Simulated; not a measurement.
Starting cell, BaSi2 (space group P-3m1):

```yaml
crystal:
  lattice:
    - [8.01074, 0.00000, 0.00000]
    - [-2.00268, 3.46875, 0.00000]
    - [0.00000, 0.00000, 5.15538]
  atoms:
    - { symbol: Ba, position: [0.00000, 0.00000, 0.00000] }
    - { symbol: Ba, position: [0.50000, 0.00000, 0.00000] }
    - { symbol: Si, position: [0.33333, 0.33333, 0.55867] }
    - { symbol: Si, position: [0.83333, 0.33333, 0.55867] }
    - { symbol: Si, position: [0.16667, 0.66667, 0.44133] }
    - { symbol: Si, position: [0.66667, 0.66667, 0.44133] }
```

The atoms are displaced by Q × the pattern below (from a DFPT mode at M = (0.5, 0.0, 0.0), largest move 1; Q in Å), at fixed cell. (q is in reciprocal vectors of the primitive cell; the cell shown is doubled to hold the pattern.)

```csv
atom,x,y,z
Ba1,0.001,0.001,0.061
Ba2,-0.001,-0.001,-0.061
Si3,0.801,0.463,0.380
Si4,-0.801,-0.463,-0.380
Si5,-0.801,-0.463,-0.380
Si6,0.801,0.463,0.380
```

These are LDA (plane waves to 420 eV, PAW, scalar-relativistic) values and carry that method's errors. k mesh 13×13×9 (Γ-centred), Fermi-Dirac smearing 0.05 eV. Energies are smeared free energies. With partly filled bands, energies and forces of such displacements shift with the k mesh and the smearing. BaSi2 was relaxed with its symmetry unable to fall. This structure of BaSi2 comes from the Materials Project and wasn't matched to a measured cell, so whether it has been observed is unchecked; the measured ambient cells at hand have space group No. 62. The zero of ΔE is the undisplaced structure. The last digit holds for this mesh only.

| Q (Å) | ΔE (meV/cell) |
|---|---|
| -0.180 | 695.0 |
| -0.150 | 489.9 |
| -0.120 | 317.8 |
| -0.090 | withheld |
| -0.060 | 80.9 |
| -0.030 | 20.3 |
| 0.000 | 0.0 |
| 0.030 | 20.3 |
| 0.060 | 80.9 |
| 0.090 | withheld |
| 0.120 | 317.8 |
| 0.150 | 489.9 |
| 0.180 | 695.0 |

Question: Fit an even polynomial form (powers 2, 4) to the given rows and predict ΔE at Q = -0.090.

Answer: Least squares on the 11 given rows: ΔE = (22550)·Q² + (-33980)·Q⁴, in meV/cell with Q in Å; root-mean-square residual 0.15 meV/cell. At -0.090 the fit gives 180.4 meV/cell; the calculation gives 180.7 meV/cell, so the interpolation is off by -0.3 (-0.2 %). The quadratic term alone would give 182.7 meV/cell.

(For displaced atoms, the force is minus the slope of the energy, and its curvature is a force constant, which sets phonon frequencies.)
